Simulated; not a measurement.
CsCdF$_{3}$ (cubic perovskite, Pm-3m), DFT-PBEsol with PAW potentials. The conduction-band minimum lies at Γ, with 1 equivalent valley. Second derivatives d²E/dk² of the lowest band at one valley (eV·Å²), along Cartesian directions:

```json
[
 {"direction": "[100]", "d²E/dk²": "19.21"},
 {"direction": "[010]", "d²E/dk²": "19.21"},
 {"direction": "[001]", "d²E/dk²": "19.21"},
 {"direction": "[110]", "d²E/dk²": "19.21"},
 {"direction": "[101]", "d²E/dk²": "19.21"},
 {"direction": "[011]", "d²E/dk²": "19.21"}
]
```

Task: Find the principal effective masses, the density-of-states mass and the conductivity mass.

Result: Off-diagonal terms follow from H_xy = H[110] − (H_xx + H_yy)/2, and m*/mₑ = 7.620 eV·Å² over each eigenvalue: 0.40, 0.40, 0.40. One valley's DOS mass (m₁m₂m₃)^(1/3) = 0.40, conductivity mass 3/(Σ 1/mᵢ) = 0.40 mₑ.

Task: What effective density of states Nc follows at 300 K for parabolic valleys?

Result: Nc = 2.509e19 × 1 × (0.40)^(3/2) ≈ 6.3e18 cm⁻³.

The first step of the workflow began from a Materials Project structure, measured or hypothetical; the Crystallography Open Database copy checked does not list it. Whether it is the stable phase at ambient conditions was not checked. The PBEsol relaxation kept the symmetry of its start; its stability against distortions is not shown here. Spin–orbit coupling is left out wherever it is not named.

Potentials: the later of the program's two PAW sets.

Edges and masses are those of Kohn–Sham bands, whose gap is no quasiparticle gap.
